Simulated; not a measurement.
Is this SiNiW stable against decomposition?

Level of theory: DFT PBE, scalar-relativistic, plane waves, PAW. All cells share a 420 eV cutoff and Γ-centred k meshes spaced at most about 0.3 Å⁻¹ (about 0.25 or finer for metals, 2π included). No spin polarisation.

The zero of energy is the elements' standard structures at the same level; no fitted shifts are applied.

Temperature and zero-point effects are left out. These runs have no spin–orbit coupling, which can matter for W.

The competitors are the elements and 11 reference phases of this chemical system (from databases or known types, among them Si2Ni, Si2Ni3, Si2W, Si2W3, Si3Ni, Si3W5, SiNi, SiNi2), relaxed at the same level; some compounds that the Crystallography Open Database lists (Si12Ni31) aren't among them, so the margin is a lower bound.

The candidate was reached from: random cell.

```cif
data_structure
_symmetry_space_group_name_H-M 'P-3m1'
_symmetry_Int_Tables_number 164
_cell_length_a 2.7721
_cell_length_b 2.7721
_cell_length_c 12.6426
_cell_angle_alpha 90.000
_cell_angle_beta 90.000
_cell_angle_gamma 120.000
_cell_volume 84.14
loop_
_atom_site_label
_atom_site_type_symbol
_atom_site_symmetry_multiplicity
_atom_site_Wyckoff_symbol
_atom_site_fract_x
_atom_site_fract_y
_atom_site_fract_z
_atom_site_occupancy
Si1 Si 2 d 0.33333 0.66667 0.85803 1
Ni1 Ni 1 a 0.00000 0.00000 0.00000 1
Ni2 Ni 1 b 0.00000 0.00000 0.50000 1
W1 W 2 c 0.00000 0.00000 0.30712 1
```

Problem. Into what would it decompose?

Solution. Its formation energy is 0.288 eV/atom. The lowest competing mixture at this composition is this:

| phase | space group | source | share of atoms | ΔE_f (eV/atom) |
| --- | --- | --- | --- | --- |
| W | - | element | 0.2500 | 0.000 |
| SiNi2 | Pnma (No. 62) | Materials Project | 0.5000 | -0.547 |
| Si2W | I4/mmm (No. 139) | Materials Project | 0.2500 | -0.339 |

The mixture lies at -0.358 eV/atom, and the candidate lies at least 0.65 eV/atom above it. The candidate matches no cell in the subsets of the Crystallography Open Database and the Materials Project at hand. The margin is far too high for a likely synthesis.
